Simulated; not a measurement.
According to the unnamed program at the HSE06 level (PAW), InN in the rock salt structure (Fm-3m) relaxes to a = 4.638 Å. N has 6 nearest neighbours from 2.32 Å (octahedral); In has 6 nearest neighbours from 2.32 Å (octahedral).

The Kohn–Sham gap is 1.05 eV (indirect). The valence maximum lies at L and the conduction minimum at Γ.

The bulk modulus is 192 GPa. Bader charges are N -1.67, In +1.67 e.

This is a known high-pressure phase of the composition, computed here at zero pressure and temperature. Symmetry was held in the HSE06 relaxation; its stability against distortions is not shown here. The hybrid was solved on a coarse mesh, the path and, where they were found, the r²SCAN edge points; its band edges are the extreme levels among these. Spin–orbit coupling is left out wherever it is not named.

Potentials: the later of the program's two PAW sets.
